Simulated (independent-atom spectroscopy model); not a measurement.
**Li₅Ni₂O₂F₅: X-ray fluorescence**

Material: Li₅Ni₂O₂F₅, density 3.74 g/cm³ (from a DFT-relaxed cell). Calculated with the Sherman equation for a thick sample under monochromatic light: primary fluorescence only, ideal detector. Only a fixed set of main lines is modelled (Kα, Kβ; from Sc Lℓ, Lη, Lα, Lβ1-4,6,15, Lγ1-3; from Gd Mα and Mβ, which are rough), and Siegbahn partners within 80 eV are merged at their weighted mean. Lines under 1 keV or 0.3 % are left out.

Conditions: 17.479 keV photons, incidence 45°, take-off 45° from the surface.

```tsv
energy (keV)	assignment	relative intensity	depth (μm)
7.472	Ni Kα1,2	100.0	35
8.265	Ni Kβ1,3	16.0	41
```

The depth is the 1/e sampling depth of each line in this geometry.

No peak is listed for Li, O, F: its lines are not excited, lie outside the range or fall under the cut.
